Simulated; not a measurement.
SnTe (rock salt)

```xyz
2
Lattice="0.0000 3.1851 3.1851 3.1851 0.0000 3.1851 3.1851 3.1851 0.0000" Properties=species:S:1:pos:R:3 pbc="T T T"
Te     0.0000     0.0000     0.0000
Sn     3.1851     3.1851     3.1851
```

In this cell atom 2 (Sn, nearest neighbour Te at 3.185 Å; its periodic images, 4.5 Å or more away, move with it) is moved by s along Cartesian [111], unit vector (0.577, 0.577, 0.577); all other atoms and the cell stay fixed.

Computed with r2SCAN (plane waves to 500 eV, PAW, scalar-relativistic). k mesh 7×7×7 (Γ-centred), Fermi-Dirac smearing 0.05 eV. E stands for the smeared free energy. SnTe was relaxed with its symmetry unable to fall. Spin-orbit coupling is left out, though Te is heavy. ΔE is measured from the undisplaced structure.

```tsv
s (Å)	ΔE (meV/cell)
-0.960	withheld
-0.768	470.8
-0.576	177.0
-0.384	28.6
-0.192	-5.4
0.000	0.0
0.192	-5.4
0.384	28.6
0.576	177.0
0.768	470.8
0.960	withheld
```

Task: Fit an even polynomial form (powers 2, 4, 6) to the given rows and predict ΔE at s = 0.960.

Result: Least squares on the 9 given rows: ΔE = (-187.8)·s² + (2827)·s⁴ + (-1958)·s⁶, in meV/cell with s in Å; root-mean-square residual 1.18 meV/cell. At 0.960 the fit gives 695.4 meV/cell; the calculation gives 888.3 meV/cell, so the extrapolation is off by -192.9 (-21.7 %). The quadratic term alone would give -173.1 meV/cell: it is negative, as the undisplaced cell is unstable along this move.

(A displaced cell: forces are minus the slopes of the energy, force constants its curvatures, and phonons follow from these.)
